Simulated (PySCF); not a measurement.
A molecule has these computed properties:

| Item | Result |
|---|---|
| mean static polarisability (HF/def2-TZVPD, PySCF; gas phase, geometry B3LYP-D3(BJ)/def2-TZVPD) | 13.2 bohr³ |
| highest occupied level (HF/def2-TZVPD, PySCF; gas phase, geometry B3LYP-D3(BJ)/def2-TZVPD) | -19.03 eV |
| orbital gap (PBE0/def2-TZVPD, PySCF; gas phase, geometry B3LYP-D3(BJ)/def2-TZVPD) | 7.59 eV |
| highest occupied level (PBE0/def2-TZVPD, PySCF; gas phase, geometry B3LYP-D3(BJ)/def2-TZVPD) | -14.38 eV |
| mean static polarisability (M06-2X/def2-TZVPD, PySCF; gas phase, geometry B3LYP-D3(BJ)/def2-TZVPD) | 15.2 bohr³ |
| highest occupied level (CAM-B3LYP/def2-TZVPD, PySCF; gas phase, geometry B3LYP-D3(BJ)/def2-TZVPD) | -15.91 eV |
| highest occupied level (PBE/def2-TZVPD, PySCF; gas phase, geometry B3LYP-D3(BJ)/def2-TZVPD) | -12.66 eV |
| mean static polarisability (PBE/def2-TZVPD, PySCF; gas phase, geometry B3LYP-D3(BJ)/def2-TZVPD) | 17.5 bohr³ |
| orbital gap (M06-2X/def2-TZVPD, PySCF; gas phase, geometry B3LYP-D3(BJ)/def2-TZVPD) | 9.69 eV |

**Question.** Identify it.
A) FSn+ (SMILES [F][Sn+])
B) CF2 (SMILES F[C]F)
C) FSr+ (SMILES [F][Sr+])
D) ClSr+ (SMILES [Cl][Sr+])

**Answer.** C, FSr+ (SMILES [F][Sr+]). The others differ: FSn+ (SMILES [F][Sn+]) has mean static polarisability 26.2 bohr³ (HF/def2-TZVPD, PySCF; gas phase, geometry PBE0-D3(BJ)/def2-TZVP) and mean static polarisability 25.9 bohr³ (PBE/def2-TZVPD, PySCF; gas phase, geometry PBE0-D3(BJ)/def2-TZVP); CF2 (SMILES F[C]F) has highest occupied level -7.26 eV (PBE/def2-TZVPD, PySCF; gas phase, geometry B3LYP-D3(BJ)/def2-TZVP) and highest occupied level -8.89 eV (PBE0/def2-TZVPD, PySCF; gas phase, geometry B3LYP-D3(BJ)/def2-TZVP); ClSr+ (SMILES [Cl][Sr+]) has mean static polarisability 29.6 bohr³ (HF/def2-TZVPD, PySCF; gas phase, geometry r2SCAN-D4/def2-TZVPD) and mean static polarisability 36.0 bohr³ (PBE/def2-TZVPD, PySCF; gas phase, geometry r2SCAN-D4/def2-TZVPD).
